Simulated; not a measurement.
An unnamed-code run. Input:

Unnamed-code input:
```yaml
crystal:
  lattice:
    - [0.0, 3.417375, 3.417375]
    - [3.417375, 0.0, 3.417375]
    - [3.417375, 3.417375, 0.0]
  atoms:
    - { symbol: Sc, position: [0.75, 0.75, 0.75] }
    - { symbol: In, position: [0.0, 0.0, 0.0] }
    - { symbol: Ni, position: [0.37457, 0.37457, 0.87629] }
    - { symbol: Ni, position: [0.87629, 0.37457, 0.37457] }
    - { symbol: Ni, position: [0.37457, 0.37457, 0.37457] }
    - { symbol: Ni, position: [0.37457, 0.87629, 0.37457] }
kpoints:
  mp_grid: { grid: [10, 10, 10] }
hamiltonian:
  xc: r2scan
  pseudopotentials: { kind: paw }
scf:
  occupations: { method: gaussian, width: 0.1 }
relax:
  f_tol: 0.01
  max_steps: 60
  cell: { stress_tol: 0.015 }
output: { eigenvalues: true }
```

Output (shortened):

```
Relaxation: its limit of steps is 60 (relax.max_steps)
Pseudopotentials: kind: paw
Pseudopotential: Sc, paw, valence charge 11
Pseudopotential: In, paw, valence charge 13
Pseudopotential: Ni, paw, valence charge 18
Functional definition: r2SCAN
Crystal: 6 atoms, lattice volume = 79.819 Å³
Basis set: ecut = 500 eV, 2085 PW (Γ), exchange–correlation on 144×144×144 points (64 copies of the dense FFT grid, shifted against one another)
Bands: 58, of which v1, the nominal top of the filled ones, is band 48 counted from 1 (47 counted from 0)
Symmetry: 24 space group operations
Space group: F-43m (ITA 216), of the structure as read, at distance tolerance 4.3e-5 Å
k-points: 47 of 1000 (time reversal used)
PAW frozen core: Sc, regenerated for the run's functional
PAW frozen core: In, regenerated for the run's functional
PAW frozen core: Ni, regenerated for the run's functional
Initial wavefunctions: pseudopotential atomic-orbital guess
Eigensolver: davidson
Functional: x = r2scan, c = r2scan; τ floored in thin density (d = 2e-4 eV/Å³)
all-band conjugate gradients solve this SCF's bands
SCF 1 converged in 10 iterations: F = -31136.003953 eV  dr2 = 3.22e-9
relax step   1: F+E_penalty+E_count = -31136.00395272 eV  Δ(F+E_penalty+E_count) = +0.000e0 eV  max|allowed force component| = 6.656e-3 eV/Å  Δτ_max = 0.0000 Å  P = +0.003 GPa  Ω = 79.819 Å³  (10 SCF iters, dr2 threshold 1.00e-7 eV, accepted)
Crystal: 6 atoms, lattice volume = 79.819 Å³
Initial density: handed on by an earlier stage of this run
Initial wavefunctions: pseudopotential atomic-orbital guess (no wavefunctions were taken with the density)
SCF 2 converged in 6 iterations: F = -31136.003953 eV  dr2 = 9.03e-13
relax step   2: F+E_penalty+E_count = -31136.00395273 eV  Δ(F+E_penalty+E_count) = -1.652e-9 eV  max|allowed force component| = 6.653e-3 eV/Å  Δτ_max = 0.0000 Å  P = +0.003 GPa  Ω = 79.819 Å³  stress off target by 3.11e-3 GPa  SCF on the basis re-selected at …
SCF converged after 6 iterations
Free energy (F): -31136.003953 eV
Harris-Foulkes:  -31136.003953 eV  (|F-HF|=1.82e-11)
Internal energy: -31135.981184 eV  (E = F + TS)
E sigma→0 (E₀):  -31135.992569 eV
Entropy (-TS):   -0.022768 eV (-3.795 meV/atom)
Fermi energy:    16.466283 eV
--- Per-component energies (eV) ---
  E_band       = -1392.998684
  E_kinetic    = 1644.766070
  E_local      = -17546.739668  (includes V_loc(G=0)·N_el)
  E_nonlocal   = 3012.797501
  E_hartree    = 7427.032800
  E_xc         = -620.041283
  E_vxc        = -722.645108  (∫ρ·V_xc dr)
  E_paw        = -11730.665004  (= ΣΔE_a)
  E_vpaw       = -2687.570744  (= ΣTr[D̂ρ^β])
  E_aug_tail   = 0.000997  (compensation charges beyond the density's cutoff)
  E_vtau       = 52.326770  (kinetic-family band-sum trace: ∫τ·v_τ [+ j·A + Jᵃ·Aᵃ] dr)
  E_ewald      = -13322.659376
  E_core_change = -0.473220  (= ΣΔE_core)
  E_smearing   = -0.022768  (= −TS)
  E_closure    = 0.000000  (closes the sum)
  Σ components = -31136.003953   (vs F -31136.003953, Δ=0.00e0)
--- Forces (eV/Å), atoms counted from 1 ---
  atom   1  Sc     0.00000000     0.00000000     0.00000000
  atom   2  In     0.00000000     0.00000000     0.00000000
  atom   3  Ni     0.00665289     0.00665289    -0.00665289
  atom   4  Ni    -0.00665289     0.00665289     0.00665289
  atom   5  Ni    -0.00665289    -0.00665289    -0.00665289
  atom   6  Ni     0.00665289    -0.00665289     0.00665289
  max |Σ_I F_I| component: 1.34e-16 eV/Å
--- Stress (GPa, compression-positive) ---
        0.003108       0.000000       0.000000
        0.000000       0.003108       0.000000
        0.000000       0.000000       0.003108
  P = ⅓ Tr σ = 0.0031 GPa (0.031 kbar)
  The stress holds the Pulay correction. Without it, at fixed plane waves, as pw.x and ABINIT print it: P = -0.1412 GPa
  The stress includes an estimate of the error left by incomplete SCF convergence (largest component  0.0000 GPa …
--- Band table (eV; the first three rows and the last of 47) ---
  k-point 0: bands = ["-90.2588", "-90.2241", "-90.2241", "-90.2241", "-49.3745", "-49.2239", "-49.2239", "-49.2239", "-49.1714", "-49.1714", "-49.0824", "-49.0824", "-49.0824", "-49.0809", "-49.0809", "-49.0809", "-35.0240", "-12.7066", "-12.7066", …
  k-point 1: bands = ["-90.2582", "-90.2247", "-90.2241", "-90.2241", "-49.3703", "-49.2232", "-49.2221", "-49.2221", "-49.1704", "-49.1704", "-49.0874", "-49.0843", "-49.0843", "-49.0817", "-49.0817", "-49.0809", "-35.0239", "-12.7073", "-12.7066", …
  k-point 2: bands = ["-90.2564", "-90.2265", "-90.2241", "-90.2241", "-49.3590", "-49.2208", "-49.2174", "-49.2174", "-49.1672", "-49.1672", "-49.1015", "-49.0922", "-49.0922", "-49.0819", "-49.0819", "-49.0809", "-35.0238", "-12.7093", "-12.7066", …
  k-point 46: bands = ["-90.2423", "-90.2406", "-90.2241", "-90.2241", "-49.2726", "-49.2654", "-49.1814", "-49.1796", "-49.1539", "-49.1489", "-49.1404", "-49.1379", "-49.1071", "-49.1066", "-49.0937", "-49.0936", "-35.0232", "-12.7120", "-12.7102", …
  band table: 58 of 58 bands, residual norms ≤ 1.0e-3 eV
--- Relaxed structure (1 steps of the walk, 1 accepted, 1 SCFs on fresh bases) ---
  F+E_penalty+E_count = -31136.00395273 eV   max|allowed force component| = 6.653e-3 eV/Å   (the final SCF, on the basis selected at the relaxed cell)
to start a new deck from the relaxed geometry:
  cell:  # Å, volume = 79.8193 Å³
    - [0.0, 3.417375, 3.417375]
    - [3.417375, 0.0, 3.417375]
    - [3.417375, 3.417375, 0.0]
  atoms:
    - { symbol: Sc, position: [0.75, 0.75, 0.75] }
    - { symbol: In, position: [0.0, 0.0, 0.0] }
    - { symbol: Ni, position: [0.37457000000000007, 0.37457000000000007, 0.87629] }
    - { symbol: Ni, position: [0.87629, 0.37457000000000007, 0.37456999999999996] }
    - { symbol: Ni, position: [0.37457000000000007, 0.37457000000000007, 0.37457000000000007] }
    - { symbol: Ni, position: [0.37457000000000007, 0.87629, 0.37456999999999996] }
```

Cost: roughly 80 core-seconds on shared cores.

The first step of the workflow began from a Materials Project structure, measured or hypothetical; the Crystallography Open Database copy checked does not list it. With Sc and In taken as one species the cell has the higher symmetry Fd-3m, so it may be an ordered model of a mixed-site phase. Whether it is the stable phase at ambient conditions was not checked. The cell was relaxed with r²SCAN under the symmetry of its start; whether a distortion lowers the energy is not shown. The run is not spin-polarised. Spin–orbit coupling is left out wherever it is not named.

Potentials: the later of the program's two PAW sets.

The unnamed code is a plane-wave DFT program.
